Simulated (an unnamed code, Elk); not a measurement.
# Do Elk and the unnamed code agree on LuPd (Pm-3m)?

```xyz
2
Lattice="3.4150 0.0000 0.0000 0.0000 3.4150 0.0000 0.0000 0.0000 3.4150" Properties=species:S:1:pos:R:3 pbc="T T T"
Lu    0.0000    0.0000    0.0000
Pd    1.7075    1.7075    1.7075
```

Cell and positions are as listed in the database, not relaxed. Both programs use PBEsol, scalar-relativistic bands, a 8×8×8 mesh for the density and a 16×16×16 mesh for the levels. Elk 11.2.3 with local patches: APW+lo, RKmax 7.5, extra and conduction local orbitals on the fine mesh. The unnamed code: LAPW with a basis error target of 1 meV/atom.

(1) How do the interband spectra along x compare, as means of ε₂ over windows of 3 eV (independent particles; Gaussian lines of σ = 0.15 eV in the unnamed code, Lorentzian lines of half width 0.19 eV in Elk)?

(2) And the Drude plasma energy along x?

## Answers

(1) 

```tsv
window (eV)	Elk	unnamed code	unnamed code/Elk
3 to 6	7.57	7.90	1.04
6 to 9	5.00	5.17	1.03
9 to 12	1.46	1.34	0.92
12 to 15	1.20	1.18	0.98
15 to 18	1.12	1.15	1.03
18 to 21	0.68	0.65	0.95
21 to 24	0.69	0.68	0.99
```

Lorentzian tails move some weight between windows, most of all next to a gap or a strong peak.

(2) Elk's sum at the mesh points (smearing 0.19 eV) gives 6.57 eV, the unnamed code's at the mesh points (smearing 0.027 eV) 7.16 eV, and a sum over the unnamed code's slopes with each state quadratic over its cell 7.13 eV. Sums at mesh points hang on mesh and smearing, so their spread is mostly sampling and not basis.

Known limits: these sums move with the mesh, by several per cent and more for small sheets.

Wall times with 2 atoms in the input: PBEsol band structure in the unnamed code, 2.7 min on one thread of Intel Xeon Platinum 8259CL (Skylake/Cascade Lake). The hosts were shared, so the times are rough. The unnamed code was a development build.
